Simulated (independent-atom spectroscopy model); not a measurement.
**LaAl₄: photoelectron survey**

Material: LaAl₄, density 3.876 g/cm³ (from a DFT-relaxed cell). Peak areas are calculated for a homogeneous solid (computed cross sections, dipole angular factors, TPP-2M paths, tabulated binding energies of the elements, no chemical shifts). The TPP-2M gap parameter is set to 0, which shortens the paths if the solid is an insulator. At this photon energy non-dipole terms are ignored and TPP-2M is extrapolated. Listed are full shells bound by more than 14 eV, with kinetic energy above 150 eV and area above 1 % of the strongest (a doublet is listed only if both partners pass the cuts on binding and kinetic energy, and then whole if its stronger partner passes 1 %); Auger lines and the 2s levels of N, O and F are left out, and shallow levels are bands in real solids.

Input settings:

```yaml
task: "xps"
elements: ["La", "Al"]
counts: [1, 4]
density: 3.876   # g/cm^3
photon_energy: 2984.3   # eV
source_analyser_angle: 45   # deg
valence_electrons: 21
tpp_gap_parameter: 0.0   # eV
```

Conditions: photon energy 2984.3 eV, 45° between source and analyser.

| binding energy (eV) | assignment | relative intensity |
| --- | --- | --- |
| 16.8 | La 5p3/2 | 2.2 |
| 19.3 | La 5p1/2 | 1.2 |
| 34.3 | La 5s | 1.2 |
| 72.6 | Al 2p | 4.4 |
| 102.5 | La 4d5/2 | 11.9 |
| 105.3 | La 4d3/2 | 8.4 |
| 117.8 | Al 2s | 9.8 |
| 196.0 | La 4p3/2 | 13.6 |
| 205.8 | La 4p1/2 | 7.2 |
| 274.7 | La 4s | 6.0 |
| 836.0 | La 3d5/2 | 58.2 |
| 853.0 | La 3d3/2 | 40.7 |
| 1128.0 | La 3p3/2 | 47.2 |
| 1209.0 | La 3p1/2 | 23.6 |
| 1362.0 | La 3s | 15.6 |
| 1559.0 | Al 1s | 100.0 |

Task: How do the shares of the listed intensity compare with the atomic fractions?

Result: La: 67.5 % of the intensity, 20.0 % of the atoms; Al: 32.5 % of the intensity, 80.0 % of the atoms. Subshell cross sections and mean free paths differ from peak to peak.
